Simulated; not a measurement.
**Is this Sc3Re stable against decomposition?**

The calculation used an electronic-structure code, DFT PBE, scalar-relativistic, plane waves, PAW. Settings: cutoff 420 eV, Γ-centred meshes spaced at most about 0.3 Å⁻¹, and about 0.25 Å⁻¹ or finer for metals (2π included), Gaussian smearing. No spin polarisation.

The zero of energy is the elements' standard structures at the same level; no fitted shifts are applied.

All energies are static (0 K, no zero-point motion). These runs have no spin–orbit coupling, which can matter for Re.

The competitors are the elements and 2 reference phases of this chemical system (from databases or known types: Sc5Re24, ScRe2), relaxed at the same level; other known phases may be missing.

The candidate was reached from: Ta3Re type (Fm-3m).

```yaml
crystal:
  lattice:
    - [0.00000, 3.39662, 3.39662]
    - [3.39662, 0.00000, 3.39662]
    - [3.39662, 3.39662, 0.00000]
  atoms:
    - { symbol: Sc, position: [0.25000, 0.25000, 0.25000] }
    - { symbol: Sc, position: [0.75000, 0.75000, 0.75000] }
    - { symbol: Sc, position: [0.50000, 0.50000, 0.50000] }
    - { symbol: Re, position: [0.00000, 0.00000, 0.00000] }
```

The lowest competing mixture at this composition:

| phase | space group | source | share of atoms | ΔE_f (eV/atom) |
| --- | --- | --- | --- | --- |
| Sc | - | element | 0.6250 | 0.000 |
| ScRe2 | P6_3/mmc (No. 194) | Materials Project | 0.3750 | -0.337 |

Task: What are the hull's energy here, the candidate's formation energy and its margin?

Result: The hull lies at -0.126 eV/atom, the weighted sum of the last column. The candidate has 0.056 eV/atom, which is 182 meV/atom above it. The candidate matches no cell in the subsets of the Crystallography Open Database and the Materials Project at hand. It is metastable at best. Whether it is a true minimum wasn't tested by phonons. It has the BiF3 (D0_3) type.
